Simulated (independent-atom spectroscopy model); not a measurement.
**X-ray reflectivity of CeO₂ / VO₂ / GaN / Nb₂O₅ / SrTiO₃**

Model calculation of the specular X-ray reflectivity by Parratt recursion with Névot-Croce roughness and Henke factors; no beam divergence or background; θ is the grazing angle of incidence, not 2θ. Photon energy 17479.3 eV; layers from the top.

```csv
layer,density (g/cm³),thickness (nm),roughness of its top (nm)
CeO₂,7.2,9.88,0.65
VO₂,4.4,8.89,0.46
GaN,5.98,3.98,0.66
Nb₂O₅,4.38,3.37,0.15
SrTiO₃,5.12,substrate,0.99
```

(θ (°), log₁₀ R): (0.070, -0.02), (0.090, -0.02), (0.110, -0.03), (0.130, -0.05), (0.150, -0.23), (0.170, -0.47), (0.190, -0.61), (0.210, -0.90), (0.230, -1.73), (0.250, -2.16), (0.270, -1.81), (0.290, -2.24), (0.310, -2.83), (0.330, -2.11), (0.350, -2.00), (0.370, -2.30), (0.390, -3.00), (0.410, -3.31), (0.430, -3.11), (0.450, -3.41), (0.470, -3.86), (0.490, -3.40), (0.510, -3.21), (0.530, -3.32), (0.550, -3.57), (0.570, -3.68), (0.590, -3.69), (0.610, -3.93), (0.630, -4.82), (0.650, -4.82), (0.670, -4.08), (0.690, -4.02), (0.710, -4.38), (0.730, -4.97), (0.750, -4.40), (0.770, -4.16), (0.790, -4.30), (0.810, -4.86), (0.830, -5.52), (0.850, -4.93), (0.870, -4.91), (0.890, -5.55), (0.910, -5.93), (0.930, -4.99), (0.950, -4.81), (0.970, -5.00), (0.990, -5.62), (1.010, -6.53), (1.030, -5.80), (1.050, -5.83)

The reflectivity stays below one half from 0.17° on. Away from its ends the grid shows 9 minima deeper than 0.02 in log₁₀ R, and log₁₀ R is -5.8 at 1.05°. Above the critical angle this step would barely resolve the fastest fringes.
